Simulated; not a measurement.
Phonons of a relaxed structure of Cu by density-functional perturbation theory (low response-accuracy setting, no LO–TO term) at Γ and zone-boundary points with q components 0 or ½ of the primitive reciprocal vectors. These are r2SCAN (plane waves to 500 eV, PAW, scalar-relativistic) values and carry that method's errors. Γ-centred k-mesh 18×18×18, Fermi–Dirac smearing 0.05 eV. The values are rounded to 5 cm⁻¹; in metals they can shift with mesh and smearing, which were not varied here.

```xyz
1
Lattice="0.0000 1.7884 1.7884 1.7884 0.0000 1.7884 1.7884 1.7884 0.0000" Properties=species:S:1:pos:R:3 pbc="T T T"
Cu     0.0000     0.0000     0.0000
```

Space group Fm-3m (No. 225), fcc (Cu type).

```json
[
 {"q": "Γ", "wavenumbers (cm⁻¹; i marks imaginary)": "0 (×3)"},
 {"q": "L (½, 0, 0)", "wavenumbers (cm⁻¹; i marks imaginary)": "120 (×2), 260"},
 {"q": "X (½, ½, 0)", "wavenumbers (cm⁻¹; i marks imaginary)": "180 (×2), 255"}
]
```

### Question
What do these wavenumbers say about the structure?

### Answer
No instability shows at these points (nothing beyond 15i cm⁻¹, the threshold used here). Other wavevectors were not sampled, so this does not prove stability.

No spin polarisation in the result.
